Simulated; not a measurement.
BP:
```
CELL_PARAMETERS angstrom
      3.04064     0.00000     0.00000
     -1.52032     2.63327     0.00000
      0.00000     0.00000     5.04818
ATOMIC_POSITIONS crystal
  B  0.00000 0.00000 0.00000
  B  0.00000 0.00000 0.50000
  P  0.33333 0.66667 0.25000
  P  0.66667 0.33333 0.75000
```

Relaxed with PBEsol. Special points in fractions of this cell's reciprocal vectors: Γ (0.000, 0.000, 0.000); M (0.500, 0.000, 0.000); K (0.333, 0.333, 0.000); A (0.000, 0.000, 0.500); L (0.500, 0.000, 0.500); H (0.333, 0.333, 0.500).

Q: List the band energies nearest the Fermi level at these points for PBEsol (plane waves, PAW).

A: In eV from the Fermi level; about four levels below and three above (degenerate sets whole), none deeper than 8.9 eV; points with the same levels are listed once. The Fermi level is that of a 15×15×8 k-mesh (11.94 eV); a denser 23×23×12 mesh puts it at 11.84 eV, so the pair at H listed just below it is not safely occupied.

```csv
k,below,above
Γ,-1.16 -1.16,0.13 1.15 1.15
M,-7.43 -6.89 -5.98 -4.35,0.55 0.84 0.97
K,-5.34 -5.34 -4.71 -4.71 -4.36,4.53 7.68 7.68
A,-0.15 -0.15 -0.15 -0.15,3.66 3.66 3.66 3.66
L,-2.24 -2.24 -0.49 -0.49,2.68 2.68 6.64 6.64
H,-8.00 -8.00 -0.05 -0.05,0.23 0.23 2.32 2.32
```

Space group P6_3/mmc (NiAs type). The cell is a constructed one: a structure type filled with these elements; neither database checked (COD, Materials Project) lists it. It is not the phase usual at ambient conditions (space group No. 216). The PBEsol relaxation kept the symmetry of its start. At this level the phase is dynamically unstable (imaginary phonons).

Potentials: the earlier of the program's two PAW sets. The files were generated under PBE; for other functionals the program regenerates the frozen cores, and for LDA and PBEsol the local potential too.
